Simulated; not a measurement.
# Be2Si: distorted cells

Computed with DFT PBEsol, scalar-relativistic, plane waves, PAW.

Cutoff 420 eV; k points 12×12×12 on the computed 3-atom cell (Γ-centred); Gaussian smearing, width 0.10 eV; no spin polarisation.

Reference cell:

```
CELL_PARAMETERS angstrom
0.00000 2.64000 2.64000
2.64000 0.00000 2.64000
2.64000 2.64000 0.00000
ATOMIC_POSITIONS crystal
Be 0.75000 0.75000 0.75000
Be 0.25000 0.25000 0.25000
Si 0.00000 0.00000 0.00000
```

Each variant moves atoms of this cell by the vectors given, if any (Å), and then applies a symmetric strain (tensor components, Cartesian axes). The reference cell isn't relaxed at this level. Energies are per atom at zero smearing, counted from the lowest variant. Pressure is positive in compression.

1. strain (xx yy zz yz xz xy, %) 4.55 4.55 4.55 1.00 1.00 -1.00; moves: Be1 (0.073, 0.073, -0.073); Be2 (-0.122, -0.122, 0.122); Si3 (0.049, 0.049, -0.049)
2. strain (xx yy zz yz xz xy, %) 3.16 3.23 4.69 0.00 0.00 -0.04; moves: Be1 (0.006, -0.063, -0.054); Be2 (0.006, -0.063, 0.054); Si3 (-0.012, 0.127, 0.000)
3. no strain; moves: Be2 (-0.152, 0.153, 0.065)
4. no strain; moves: Be2 (-0.061, -0.057, -0.125)
5. no strain; moves: Be1 (0.045, 0.000, 0.000)

```json
{"result": "A", "ΔE (meV/atom)": "0.0", "P (GPa)": "-1.09", "largest force (eV/Å)": "0.19"}
{"result": "B", "ΔE (meV/atom)": "44.1", "P (GPa)": "0.38", "largest force (eV/Å)": "1.42"}
{"result": "C", "ΔE (meV/atom)": "17.0", "P (GPa)": "-0.49", "largest force (eV/Å)": "0.81"}
{"result": "D", "ΔE (meV/atom)": "101.9", "P (GPa)": "-10.56", "largest force (eV/Å)": "0.41"}
{"result": "E", "ΔE (meV/atom)": "90.9", "P (GPa)": "-8.25", "largest force (eV/Å)": "1.19"}
```

**Question.** Which variant gave which result?

**Answer.** A is 5, B is 3, C is 4, D is 1, E is 2.

Timing: 5 timed runs behind this (PBEsol single point; inputs of 3 atoms) took 19 to 76 s of wall time each (median 32 s), on one thread (processor not recorded). Launch command: `dft run input.yaml --threads 1 --pin off --max-ram 1331MiB --backend cpu --events-out ev --progress --plain --runs-dir out`. The program was a development build.
